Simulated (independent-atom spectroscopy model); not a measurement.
k-ratios are calculated against notional pure-element standards by Monte Carlo with 8000 tracks; absorption is included, secondary fluorescence is not, and H to Be give no line.

Question: At 20 keV and take-off angle 52.5° a compound of density 3.263 g/cm³ gives the k-ratios Rb Lα 0.0934, Al Kα 0.0588, Br Lα 0.727. It holds only these elements. What is its simplest formula?

Answer: The composition follows by iterating the matrix correction: RbAlBr₄, with mass fractions Rb 19.8 %, Al 6.2 %, Br 74.0 %. The matrix corrections, mass fraction over k-ratio, are Rb 2.12, Al 1.06, Br 1.02; the escaping fractions of the generated X-rays are Rb 0.36, Al 0.70, Br 0.70.

Run: 0.64 s of CPU time on 1 thread of Intel(R) Xeon(R) Processor @ 2.60GHz (shared host), peak memory 0.87 GiB. The time includes the standards where they had not yet been cached.
